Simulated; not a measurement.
TiNi₃:
```xyz
16
Lattice="5.0523 0.0000 0.0000 -2.5261 4.3754 0.0000 0.0000 0.0000 8.2392" Properties=species:S:1:pos:R:3 pbc="T T T"
Ti     2.5261     1.4585     6.1794
Ti     0.0000     2.9169     2.0598
Ti     0.0000     0.0000     4.1196
Ti     0.0000     0.0000     0.0000
Ni     1.2631     2.1877     0.0000
Ni    -1.2631     2.1877     4.1196
Ni     2.5261     0.0000     0.0000
Ni     1.2631     2.1877     4.1196
Ni    -1.2631     2.1877     0.0000
Ni     2.5261     0.0000     4.1196
Ni     2.5261     2.8686     2.0598
Ni     0.0000     1.5069     6.1794
Ni    -1.2212     3.6220     6.1794
Ni     3.7473     0.7534     2.0598
Ni     1.3050     0.7534     2.0598
Ni     1.2212     3.6220     6.1794
```

Relaxed with r²SCAN. Special points in fractions of this cell's reciprocal vectors: Γ (0.000, 0.000, 0.000); M (0.500, 0.000, 0.000); K (0.333, 0.333, 0.000); A (0.000, 0.000, 0.500); L (0.500, 0.000, 0.500); H (0.333, 0.333, 0.500).

Q: List the band energies nearest the Fermi level at these points for r²SCAN in a plane-wave PAW code.

A: In eV from the Fermi level; about four levels below and three above (degenerate sets whole), none deeper than 8.9 eV; points with the same levels are listed once.

```json
[
 {"k": "Γ", "below": "-0.44 -0.44 -0.41 -0.31", "above": "0.29 0.29 0.52 0.52"},
 {"k": "M", "below": "-0.96 -0.80 -0.54 -0.52", "above": "0.07 0.52 0.57"},
 {"k": "K", "below": "-0.83 -0.83 -0.69 -0.11", "above": "0.54 0.66 0.80 0.80"},
 {"k": "A", "below": "-0.47 -0.47 -0.01 -0.01", "above": "0.59 0.59 0.59 0.59"},
 {"k": "L", "below": "-0.88 -0.88 -0.43 -0.43", "above": "0.26 0.26 0.60 0.60"},
 {"k": "H", "below": "-0.93 -0.93 -0.63 -0.63", "above": "0.33 0.33 0.72 0.72"}
]
```

Space group P6_3/mmc. The workflow started from a Materials Project entry (that database holds measured and hypothetical structures alike); the Crystallography Open Database files this formula in space group No. 194, but the cells were not matched. Whether it is the stable phase at ambient conditions was not checked. The r²SCAN relaxation kept the symmetry of its start; whether a distortion lowers the energy is not shown. No spin polarisation was allowed.

Potentials: the later of the program's two PAW sets.
